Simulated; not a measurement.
Values for one crystal, relaxed and computed with r²SCAN (plane waves, PAW); other levels are named.

```yaml
volume_per_atom: 11.52 Å³
electronic_character: metallic (no gap)
Density of states at the Fermi level: 0.69 states/eV per atom (mean over ±0.08 eV)
Formation energy from the elements (no fitted shifts): 0.10 eV/atom
```

Which of these materials gives this?
(A) AlRu, Cmcm (Al on 4c, Ru on 4c)
(B) Co3Mo, Cmcm (Co on 8g, Co on 4c, Mo on 4c)
(C) HfPt, Cmcm (Hf on 4c, Pt on 4c)
(D) MoW, Cmmm (Mo on 2a, W on 2c)

B, Co3Mo, Cmcm (Co on 8g, Co on 4c, Mo on 4c)

The workflow started from a Materials Project entry (that database holds measured and hypothetical structures alike); the Crystallography Open Database files this formula in space group No. 194, but the cells were not matched. Its standing as an ambient phase is unchecked. The cell lies within 0.15 Å of space group P6_3/mmc, so the lower symmetry may be a remainder of the relaxation or due to the spin order. Symmetry was held in the r²SCAN relaxation, as lowered by the spin order; its stability against distortions is not shown here. Magnetic state: antiferromagnetic, chosen from 4 collinear starts compared on coarse meshes (ties went to the first, and starts can fall back to one state), not a proven ground state. Other orbital occupations within this spin state were not tried. The references are the lowest solids computed at this level, not always the standard phases. Spin–orbit coupling is left out wherever it is not named.

Potentials: the later of the program's two PAW sets.
